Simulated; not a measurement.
Al$_{2}$Au (fluorite or antifluorite type), relaxed with LDA (plane waves, PAW): a = b = c = 5.956 Å, α = β = γ = 90.00°.

- ΔH_f (eV/atom) = -0.50
- B₀ by P(V) fit (GPa) = 121

Problem. The same phase is relaxed and computed with PBE in the same code. What are the cell and these values now?

Solution. a = 6.0600 Å, b = 6.0600 Å, c = 6.0600 Å, α = 90.00°, β = 90.00°, γ = 90.00°.

* **ΔH_f (eV/atom)**: -0.44
* **B₀ by P(V) fit (GPa)**: 104

All cells were relaxed under the symmetry of their starts (and spin orders); stability against distortions was not tested throughout. Scalar-relativistic: spin–orbit coupling is off unless named, which matters more the heavier the elements.

Potentials: the earlier of the program's two PAW sets. The files were generated under PBE; for other functionals the program regenerates the frozen cores, and for LDA and PBEsol the local potential too.

The program is a plane-wave DFT code.

Formation energies count from the lowest solids of the elements computed at the same level, not from gases.
